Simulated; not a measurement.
Problem. Ti3AlC (anti-perovskite, Pm-3m) is relaxed with DFT-LDA with PAW potentials. What lattice parameters of the conventional cell result?

Solution. a = 4.105 Å.

Problem. Is it a metal or does it have a gap at this level?

Solution. No gap at this level.

The first step of the workflow began from a Materials Project structure, measured or hypothetical; the Crystallography Open Database copy checked does not list it. Whether it is the stable phase at ambient conditions was not checked. The cell was relaxed with LDA under the symmetry of its start; of distortions, only those at the zone centre were tested. The run is not spin-polarised.

Potentials: the later of the program's two PAW sets.
